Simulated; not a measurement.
F started in the widest void in zincblende BP, 65 atoms, charge 0

The calculation used an electronic-structure code, DFT, PBEsol, PAW, plane waves.

Command:

```sh
dft run in.yaml --threads 2 --pin off --max-ram 30400MiB --runs-dir r --events-out ev --progress --plain --backend cuda --devices 0, --max-vram 18GiB
```

The input less its lattice and atoms (starting moments on atoms near the defect: 1 μB in all):

```yaml
crystal:
  symmetry: { detect: false }
kpoints:
  mp_grid: { grid: [1, 1, 1], shift: [0.25, 0.25, 0.25] }
hamiltonian:
  xc: pbesol
magnetization:
  spin_polarized: true
scf:
  occupations: { method: fermi_dirac, width: 0.01 }
relax:
  f_tol: 0.03
  max_steps: 80
  escape_saddle: false
  adjacent_minimum: "off"
output:
  forces: true
  eigenvalues: true
  populations: true
```

Start:

```
B P F
1.0
     9.04038    0.00000    0.00000
     0.00000    9.04038    0.00000
     0.00000    0.00000    9.04038
B P F
32 32 1
Direct
  0.00039 0.99928 0.99875
  0.00115 0.00091 0.49816
  0.99620 0.49910 0.99669
  0.99962 0.49585 0.50087
  0.49932 0.00013 0.99410
  0.49933 0.00176 0.49938
  0.50079 0.49772 0.00085
  0.50086 0.50129 0.50337
  0.24934 0.25423 0.00041
  0.24961 0.24712 0.49981
  0.25005 0.75668 0.00287
  0.24796 0.75130 0.50120
  0.74926 0.24944 0.00246
  0.74913 0.25287 0.50282
  0.74735 0.74848 0.00006
  0.74762 0.74870 0.49937
  0.25290 0.99889 0.25058
  0.24942 0.00095 0.75042
  0.24638 0.49740 0.25232
  0.25144 0.50032 0.75315
  0.75188 0.00175 0.24954
  0.75145 0.00071 0.74997
  0.75089 0.50170 0.25219
  0.74896 0.49812 0.75127
  0.00125 0.24981 0.25440
  0.99873 0.24985 0.75042
  0.00340 0.75052 0.24795
  0.99559 0.74812 0.75258
  0.50104 0.25201 0.25281
  0.50000 0.25363 0.74731
  0.49895 0.74998 0.24838
  0.50087 0.74969 0.74656
  0.12635 0.12808 0.12609
  0.12157 0.12260 0.62568
  0.12546 0.62689 0.12434
  0.12472 0.62089 0.62828
  0.62592 0.12126 0.12530
  0.62722 0.12161 0.62363
  0.62631 0.62420 0.12734
  0.62761 0.62605 0.62417
  0.37651 0.37491 0.12234
  0.37531 0.37507 0.62305
  0.37379 0.87366 0.12533
  0.37353 0.87349 0.62298
  0.87562 0.36940 0.12388
  0.87319 0.37342 0.62542
  0.87870 0.87464 0.12217
  0.87410 0.87459 0.62165
  0.37480 0.12619 0.37190
  0.37940 0.12682 0.87188
  0.37295 0.62467 0.37582
  0.37496 0.62340 0.87405
  0.87424 0.12565 0.37501
  0.87723 0.12283 0.87542
  0.87320 0.62604 0.37602
  0.87699 0.63138 0.87704
  0.12666 0.37547 0.37229
  0.12415 0.37453 0.87824
  0.12298 0.87379 0.37430
  0.12853 0.87364 0.87402
  0.62377 0.37197 0.36995
  0.62330 0.37286 0.87208
  0.62609 0.87765 0.37263
  0.62423 0.87640 0.87482
  0.37777 0.37773 0.37931
```

Steps:

```tsv
step	energy less the first (eV)	largest force component (eV/Å)
start	0.000	2.106
1	-0.917	0.995
2	-1.186	0.149
3	-1.195	0.022
```

A structure on the way, about -1.19 eV from the start:

```
B P F
1.0
     9.04038    0.00000    0.00000
     0.00000    9.04038    0.00000
     0.00000    0.00000    9.04038
B P F
32 32 1
Direct
  0.00033 0.00016 0.99996
  0.99848 0.99930 0.50047
  0.99835 0.50050 0.99916
  0.99768 0.50019 0.50019
  0.49984 0.99904 0.99921
  0.50020 0.99742 0.50030
  0.50011 0.50072 0.99689
  0.50200 0.50383 0.50367
  0.24928 0.24959 0.99769
  0.24549 0.24539 0.50469
  0.24929 0.75077 0.99936
  0.24849 0.75296 0.50063
  0.75071 0.24955 0.99909
  0.75246 0.24908 0.50039
  0.74954 0.75002 0.00022
  0.74997 0.75029 0.50033
  0.24907 0.99772 0.24954
  0.24968 0.99899 0.75078
  0.24595 0.50499 0.24541
  0.24846 0.50045 0.75291
  0.75072 0.99924 0.24943
  0.74942 0.00000 0.74990
  0.75234 0.50049 0.24891
  0.75017 0.50048 0.75021
  0.99826 0.24985 0.24955
  0.99862 0.24947 0.75089
  0.99860 0.75090 0.24975
  0.99969 0.74987 0.74989
  0.50277 0.24581 0.24512
  0.50022 0.24949 0.75275
  0.49974 0.75284 0.24950
  0.49956 0.75050 0.75065
  0.12609 0.12540 0.12534
  0.12237 0.12186 0.62774
  0.12221 0.62761 0.12204
  0.12557 0.62452 0.62444
  0.62807 0.12233 0.12214
  0.62512 0.12524 0.62443
  0.62491 0.62472 0.12527
  0.62733 0.62692 0.62716
  0.37507 0.37549 0.11797
  0.37490 0.37419 0.63236
  0.37532 0.87510 0.12359
  0.37537 0.87482 0.62570
  0.87578 0.37459 0.12399
  0.87549 0.37471 0.62569
  0.87554 0.87506 0.12475
  0.87510 0.87449 0.62439
  0.37526 0.11825 0.37539
  0.37543 0.12386 0.87504
  0.37456 0.63239 0.37431
  0.37495 0.62596 0.87474
  0.87586 0.12401 0.37442
  0.87541 0.12497 0.87499
  0.87570 0.62555 0.37479
  0.87499 0.62445 0.87454
  0.12092 0.37451 0.37534
  0.12398 0.37476 0.87514
  0.12433 0.87521 0.37461
  0.12561 0.87491 0.87486
  0.63342 0.37506 0.37480
  0.62641 0.37467 0.87504
  0.62652 0.87497 0.37464
  0.62517 0.87478 0.87454
  0.38003 0.37480 0.37575
```

End:

```xyz
65
Lattice="9.0404 0.0000 0.0000 0.0000 9.0404 0.0000 0.0000 0.0000 9.0404" Properties=species:S:1:pos:R:3 pbc="T T T"
B     0.0018    0.0024    0.0019
B     9.0283    9.0372    4.5233
B     9.0286    4.5237    9.0365
B     9.0178    4.5257    4.5249
B     4.5173    9.0345    9.0338
B     4.5219    9.0158    4.5250
B     4.5222    4.5258    9.0153
B     4.5419    4.5564    4.5556
B     2.2540    2.2575    9.0201
B     2.2202    2.2197    4.5626
B     2.2553    6.7877    9.0333
B     2.2472    6.8065    4.5262
B     6.7863    2.2583    9.0325
B     6.8019    2.2555    4.5249
B     6.7752    6.7812    0.0039
B     6.7822    6.7865    4.5235
B     2.2537    9.0198    2.2569
B     2.2553    9.0337    6.7871
B     2.2212    4.5634    2.2200
B     2.2472    4.5268    6.8062
B     6.7862    9.0330    2.2579
B     6.7751    0.0043    6.7804
B     6.8021    4.5255    2.2545
B     6.7824    4.5244    6.7858
B     9.0238    2.2578    2.2572
B     9.0295    2.2600    6.7890
B     9.0294    6.7895    2.2596
B     9.0373    6.7816    6.7810
B     4.5557    2.2168    2.2163
B     4.5189    2.2585    6.8046
B     4.5190    6.8052    2.2578
B     4.5163    6.7882    6.7875
P     1.1398    1.1321    1.1320
P     1.1059    1.1040    5.6743
P     1.1064    5.6742    1.1042
P     1.1335    5.6455    5.6452
P     5.6815    1.0987    1.0984
P     5.6494    1.1313    5.6443
P     5.6496    5.6447    1.1310
P     5.6719    5.6689    5.6686
P     3.3954    3.3899    1.0670
P     3.3868    3.3853    5.7119
P     3.3932    7.9079    1.1187
P     3.3915    7.9082    5.6562
P     7.9164    3.3853    1.1221
P     7.9134    3.3887    5.6554
P     7.9154    7.9101    1.1304
P     7.9115    7.9076    5.6449
P     3.3951    1.0664    3.3892
P     3.3927    1.1193    7.9076
P     3.3872    5.7120    3.3849
P     3.3916    5.6566    7.9078
P     7.9161    1.1223    3.3850
P     7.9155    1.1306    7.9097
P     7.9133    5.6557    3.3882
P     7.9115    5.6452    7.9075
P     1.0882    3.3902    3.3901
P     1.1226    3.3879    7.9100
P     1.1223    7.9101    3.3878
P     1.1369    7.9095    7.9091
P     5.7187    3.3829    3.3822
P     5.6630    3.3866    7.9089
P     5.6629    7.9092    3.3861
P     5.6517    7.9065    7.9061
F     3.4267    3.3819    3.3843
```

The run converged.

Time: 32 s of wall time on one NVIDIA H100 with 2 processor threads, on a host shared with other runs; peak host memory 1.3 GiB.

(1) How much energy did the relaxation gain, and which atom moved most?

The moment started at 1 μB and ended at 0.9 μB; no other spin state is shown. The one k point has no symmetry partners, which can distort the end along one axis.

Results:

(1) 1.19 eV in 3 steps, from a start with small random displacements (neighbours that lie too close to an added atom are first pushed off); atom 29 (B) moved 0.10 Å, the median atom 0.03 Å (drift of the whole cell removed).
